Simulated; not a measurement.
An input:

Input:
```yaml
crystal:
  lattice:
    - [4.5066189768, 0.0, 0.0]
    - [-2.2533094884, 3.902846519, 0.0]
    - [0.0, 0.0, 7.7366134948]
  atoms:
    - { symbol: Sr, position: [0.0, 0.0, 0.0] }
    - { symbol: Zn, position: [0.6666666667, 0.3333333333, 0.3666926752] }
    - { symbol: Zn, position: [0.3333333333, 0.6666666667, 0.6333073248] }
    - { symbol: Sb, position: [0.3333333333, 0.6666666667, 0.2716994237] }
    - { symbol: Sb, position: [0.6666666667, 0.3333333333, 0.7283005763] }
kpoints:
  mp_grid: { grid: [11, 11, 6] }
  band_path:
    path:
      - [[0.0, 0.0, 0.0], [0.5, 0.0, 0.0], [0.3333333333, 0.3333333333, 0.0], [0.0, 0.0, 0.0], [0.0, 0.0, 0.5], [0.5, 0.0, 0.5], [0.3333333333, 0.3333333333, 0.5], [0.0, 0.0, 0.5]]  # Γ-M-K-Γ-A-L-H-A
      - [[0.5, 0.0, 0.5], [0.5, 0.0, 0.0]]  # L-M
      - [[0.3333333333, 0.3333333333, 0.5], [0.3333333333, 0.3333333333, 0.0]]  # H-K
    npoints: 12
hamiltonian:
  xc: r2scan
  pseudopotentials: { kind: paw }
scf:
  n_extra_bands: 10
  convergence: { dr2_threshold: 0.0000000001 }
  occupations: { method: gaussian, width: 0.05 }
checkpoint: { write: metal.run }
output:
  forces: true
  stress: true
  eigenvalues: true
  cutoff_correction: 700 eV
  dos:
    e_range: [-15.0, 12.0]
    de: 0.05
    nscf_kmesh: { grid: [16, 16, 8] }
    projected: { site_lists: { cell: [Sb, Sr, Zn] } }
```

Question: How many symmetry operations and irreducible k-points will the run report?

Answer: 12 operations, 84 of 726 k-points.

Question: With a cutoff of 500 eV, how many plane waves at Γ?

Answer: 3467.

It took around 2.5 core-minutes (rough) on shared server cores.

Space group P-3m1. The workflow started from a Materials Project entry (that database holds measured and hypothetical structures alike); the Crystallography Open Database files this formula in space group No. 164, but the cells were not matched. Its standing as an ambient phase is unchecked. Symmetry was held in the r²SCAN relaxation; its stability against distortions is not shown here. Scalar-relativistic: spin–orbit coupling is off unless named, which matters more the heavier the elements.

Potentials: the later of the program's two PAW sets.

The program is a plane-wave DFT code.
